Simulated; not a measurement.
MgZnO2:
```xyz
4
Lattice="1.5029 0.8677 4.8696 -1.5029 0.8677 4.8696 0.0000 -1.7354 4.8696" Properties=species:S:1:pos:R:3 pbc="T T T"
Mg     0.0000     0.0000     0.0000
Zn     0.0000     0.0000     7.3044
O      0.0000     0.0000     3.6825
O      0.0000     0.0000    10.9263
```

Relaxed with PBEsol. Special points in fractions of this cell's reciprocal vectors: Γ (0.000, 0.000, 0.000); T (0.500, 0.500, 0.500); H2 (0.812, 0.188, 0.500); H0 (0.500, -0.188, 0.188); L (0.500, 0.000, 0.000); S0 (0.344, -0.344, 0.000); S2 (0.656, 0.000, 0.344); F (0.500, 0.000, 0.500).

List the band energies nearest the valence-band maximum at these points for plane-wave PAW PBEsol.

In eV from the valence-band maximum; about four levels below and three above (degenerate sets whole), none deeper than 8.9 eV; points with the same levels are listed once.

```
k                           below            above
--  -----------------------------  ---------------
Γ   -0.74 -0.74 -0.70 -0.33 -0.33  2.58 6.42 11.27
T           -1.12 -1.12 0.00 0.00  4.91 5.76 11.96
H2        -2.62 -2.61 -0.94 -0.73   7.59 9.16 9.30
L         -2.78 -1.81 -1.19 -0.62  7.16 8.07 10.59
S0        -2.89 -2.46 -0.94 -0.76   7.66 9.19 9.36
F         -2.17 -2.11 -0.24 -0.14   6.29 6.43 9.95
```

Space group R-3m. The workflow started from a Materials Project entry (that database holds measured and hypothetical structures alike); the Crystallography Open Database copy checked does not list it. With Mg and Zn taken as one species the cell has the higher symmetry Fm-3m, so it may be an ordered model of a mixed-site phase. Whether it is the stable phase at ambient conditions was not checked. Symmetry was held in the PBEsol relaxation; of distortions, only those at the zone centre were tested.

Potentials: the later of the program's two PAW sets.
